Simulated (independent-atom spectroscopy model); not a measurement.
## Ion backscattering of Li₅Co₂Cu₃O₁₀

Material: Li₅Co₂Cu₃O₁₀, density 4.704 g/cm³ (from a DFT-relaxed cell). Simulated ion backscattering from a thin film (Rutherford cross sections with L'Ecuyer screening, mean atomic weights, no energy loss or resonances); ideal resolution, and atoms about as light as the ion give no peak.

Input settings:

```yaml
task: "rbs"
elements: ["Li", "Co", "Cu", "O"]
counts: [5, 2, 3, 10]
density: 4.704   # g/cm^3
ion: "He"
ion_energy: 2.0   # MeV
scattering_angle: 170   # deg
```

Conditions: 2 MeV ⁴He ions, scattering angle 170°.

| energy (keV) | assignment | relative intensity | kinematic factor | cross section (b/sr) |
| --- | --- | --- | --- | --- |
| 147 | Li | 0.81 | 0.0733 | 0.00533 |
| 725 | O | 22.6 | 0.3625 | 0.0741 |
| 1527 | Co | 57.7 | 0.7634 | 0.947 |
| 1557 | Cu | 100.0 | 0.7785 | 1.09 |

Question: How do the shares of the listed intensity compare with the atomic fractions?

Answer: Cu: 55.2 % of the intensity, 15.0 % of the atoms; Co: 31.9 % of the intensity, 10.0 % of the atoms; O: 12.5 % of the intensity, 50.0 % of the atoms; Li: 0.4 % of the intensity, 25.0 % of the atoms. The Rutherford cross section grows roughly as Z².
